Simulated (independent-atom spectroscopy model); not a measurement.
# X-ray reflectivity of Fe / GaN

Calculated: specular X-ray reflectivity by Parratt recursion with Névot-Croce roughness and Henke factors; no beam divergence or background; θ is the grazing angle of incidence, not 2θ. Photon energy 6930.3 eV; layers from the top.

```
layer  density (g/cm³)  thickness (nm)  roughness of its top (nm)
   Fe             6.88               4                       0.42
  GaN             6.15       substrate                       0.74
```

(θ (°), log₁₀ R): (0.100, -0.01), (0.150, -0.01), (0.200, -0.01), (0.250, -0.02), (0.300, -0.02), (0.350, -0.04), (0.400, -0.33), (0.450, -0.90), (0.500, -1.23), (0.550, -1.48), (0.600, -1.70), (0.650, -1.88), (0.700, -2.05), (0.750, -2.20), (0.800, -2.35), (0.850, -2.48), (0.900, -2.61), (0.950, -2.72), (1.000, -2.84), (1.050, -2.95), (1.100, -3.05), (1.150, -3.15), (1.200, -3.24), (1.250, -3.33), (1.300, -3.42), (1.350, -3.50), (1.400, -3.58), (1.450, -3.66), (1.500, -3.73), (1.550, -3.81), (1.600, -3.88), (1.650, -3.95), (1.700, -4.02), (1.750, -4.09), (1.800, -4.16), (1.850, -4.23), (1.900, -4.30), (1.950, -4.37), (2.000, -4.44), (2.050, -4.50), (2.100, -4.57), (2.150, -4.64), (2.200, -4.71), (2.250, -4.77), (2.300, -4.84), (2.350, -4.91), (2.400, -4.97), (2.450, -5.03), (2.500, -5.10), (2.550, -5.16), (2.600, -5.23), (2.650, -5.29), (2.700, -5.35), (2.750, -5.41), (2.800, -5.48), (2.850, -5.54), (2.900, -5.60), (2.950, -5.67), (3.000, -5.73), (3.050, -5.79)

The reflectivity stays below one half from 0.4° on. Away from its ends the grid shows no minima deeper than 0.02 in log₁₀ R, and log₁₀ R is -5.8 at 3.05°.
